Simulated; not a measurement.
ScOF:
```cif
data_F2O2Sc2
_chemical_formula_sum 'Sc2 O2 F2'
_space_group_name_H-M_alt 'P4/nmm :1'
_space_group_IT_number 129
_space_group_name_Hall 'P 4ab 2ab -1ab'
_cell_length_a 3.59216
_cell_length_b 3.59216
_cell_length_c 5.11374
_cell_angle_alpha 90.000
_cell_angle_beta 90.000
_cell_angle_gamma 90.000
loop_
_space_group_symop_operation_xyz
  'x, y, z'
  '-y+1/2, x+1/2, z'
  '-x, -y, z'
  'y+1/2, -x+1/2, z'
  'x+1/2, -y+1/2, -z'
  '-y, -x, -z'
  '-x+1/2, y+1/2, -z'
  'y, x, -z'
  '-x+1/2, -y+1/2, -z'
  'y, -x, -z'
  'x+1/2, y+1/2, -z'
  '-y, x, -z'
  '-x, y, z'
  'y+1/2, x+1/2, z'
  'x, -y, z'
  '-y+1/2, -x+1/2, z'
loop_
_atom_site_label
_atom_site_type_symbol
_atom_site_symmetry_multiplicity
_atom_site_Wyckoff_symbol
_atom_site_fract_x
_atom_site_fract_y
_atom_site_fract_z
_atom_site_occupancy
Sc1 Sc 2 c 0.00000 0.50000 0.29269 1
O1 O 2 b 0.50000 0.50000 0.50000 1
F1 F 2 a 0.00000 0.00000 0.00000 1
```

Relaxed at zero pressure with r²SCAN (plane waves, PAW).

Problem. The volume is lowered by 6 % and shape and atoms relax at that volume. What pressure results, and how do the axes share the change?

Solution. 11.5 GPa; a -2.0 %, b -2.0 %, c -2.2 %; the energy rises by 22 meV/atom.

Problem. The gap sampled on the k-mesh is 4.92 eV before. And after?

Solution. 5.04 eV.

Problem. Give the new structure.

Solution. 
Space group P4/nmm, origin choice 1 (No. 129); a = 3.5221 Å, b = 3.5221 Å, c = 5.0001 Å, α = 90.00°, β = 90.00°, γ = 90.00°

```json
[
 {"atom": "Sc", "site": "2c", "symmetry": "4mm", "x": "0.0000", "y": "0.5000", "z": "0.2892"},
 {"atom": "O", "site": "2b", "symmetry": "-4m2", "x": "0.5000", "y": "0.5000", "z": "0.5000"},
 {"atom": "F", "site": "2a", "symmetry": "-4m2", "x": "0.0000", "y": "0.0000", "z": "0.0000"}
]
```

The phase is kept; no other phase was compared at this pressure.

The first step of the workflow began from a Materials Project structure, measured or hypothetical; the Crystallography Open Database copy checked does not list it. Whether it is the stable phase at ambient conditions was not checked. Symmetry was held in the r²SCAN relaxation; its stability against distortions is not shown here. The run is not spin-polarised.

Potentials: the later of the program's two PAW sets.
